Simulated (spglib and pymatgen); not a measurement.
A powder of ZnS is trigonal.

Simulated powder pattern, Ag Kα, λ = 0.560885 Å (kinematic, ideal powder, no thermal factors, no anomalous dispersion; the 18 strongest lines at most, above 1 %, up to 2θ = 30°):

| 2θ (°) | I/Imax (%) |
|---|---|
| 9.78 | 80 |
| 9.86 | 22 |
| 10.32 | 73 |
| 10.89 | 73 |
| 11.21 | 47 |
| 13.73 | 14 |
| 14.74 | 19 |
| 16.94 | 100 |
| 18.06 | 53 |
| 18.65 | 43 |
| 19.60 | 11 |
| 19.88 | 71 |
| 20.18 | 13 |
| 24.87 | 19 |
| 25.30 | 16 |
| 27.50 | 12 |
| 28.16 | 13 |
| 29.57 | 17 |

Task: Index the lines and give the lattice centring and cell parameters.

Result: Centring R, a = b = 3.807 Å, c = 46.756 Å, α = β = 90.00°, γ = 120.00°. Lines: 9.78° (1 0 -1 1), 9.86° (0 1 -1 2), 10.32° (0 0 0 15), 10.89° (1 0 -1 7), 11.21° (0 1 -1 8), 13.73° (0 1 -1 14), 14.74° (1 0 -1 16), 16.94° (1 1 -2 0), 18.06° (1 0 -1 22), 18.65° (0 1 -1 23), 19.60° (0 2 -2 1), 19.88° (1 1 -2 15), 20.18° (0 2 -2 7), 24.87° (0 2 -2 22), 25.30° (2 0 -2 23), 27.50° (1 0 -1 37), 28.16° (0 1 -1 38)+(2 0 -2 29), 29.57° (3 0 -3 0). The structure behind the pattern has space group R3m, hexagonal axes (No. 160); the lines alone need not fix it.

Coordinates from mp-554405 of the Materials Project (computed, not measured). Worked out with spglib and pymatgen to 0.01 Å.
